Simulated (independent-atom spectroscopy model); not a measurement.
**Angle-resolved photoemission from 2.5 nm ZnO on Si**

Calculated: angle-resolved photoelectron peak ratio of a uniform film on a substrate, with effective attenuation lengths from TPP-2M inelastic mean free paths (nominal band gaps) corrected for elastic scattering by the single-scattering albedo, Dirac-Hartree-Slater cross sections, magic-angle geometry in the dipole approximation. Angles are from the surface normal. Film ZnO (5.27 g/cm³) on Si (2.33 g/cm³), photon energy 1486.7 eV, peaks Zn 2p3/2 (film) and Si 2s (substrate).

Attenuation lengths: 0.903 nm for the film peak in the film, 2.15 nm for the substrate peak in the film and 2.75 nm in the substrate.

The ratio is R = R∞·[1 − exp(−d/(L_f cos θ))]/exp(−d/(L_s cos θ)), with L_f and L_s the first two lengths and R∞ = 5.078 the ratio of the bulk signals, which holds the third.

```csv
emission angle (°),film/substrate ratio
0,15.2
10,15.5
20,16.5
30,18.6
40,22.5
45,25.7
50,30.5
55,38.1
```
